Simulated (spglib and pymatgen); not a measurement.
Simulated powder pattern, Fe Kα, λ = 1.93735 Å (kinematic, ideal powder, no thermal factors, no anomalous dispersion; the 14 strongest lines at most, above 1 %, up to 2θ = 90°):

| 2θ (°) | I/Imax (%) |
|---|---|
| 23.15 | 39 |
| 23.82 | 28 |
| 26.53 | 100 |
| 33.46 | 9.9 |
| 41.89 | 51 |
| 42.81 | 60 |
| 48.40 | 37 |
| 50.27 | 20 |
| 61.44 | 22 |
| 65.02 | 17 |
| 67.44 | 18 |
| 76.50 | 9.5 |
| 77.14 | 24 |
| 88.88 | 14 |

Q: Which structure gives this pattern?
A. NaH, Fm-3m (No. 225), a = b = c = 4.7728 Å, α = β = γ = 90.00°
B. Na3Bi, P6₃/mmc (No. 194), a = b = 5.4200 Å, c = 9.6534 Å, α = β = 90.00°, γ = 120.00°
C. Bi2Te3, R-3m, hexagonal axes (No. 166), a = b = 4.4181 Å, c = 32.2573 Å, α = β = 90.00°, γ = 120.00°
D. Na2S, Fm-3m (No. 225), a = b = c = 6.4983 Å, α = β = γ = 90.00°

A: B, Na3Bi, P6₃/mmc (No. 194), a = b = 5.4200 Å, c = 9.6534 Å, α = β = 90.00°, γ = 120.00°

Other candidates: NaH, DFT-relaxed, Materials Project mp-23870; Na2S, DFT-relaxed, Materials Project mp-648; Bi2Te3, DFT-relaxed, Materials Project mp-34202.

Structure: Materials Project mp-27838, relaxed with DFT. Worked out with spglib and pymatgen to 0.01 Å.
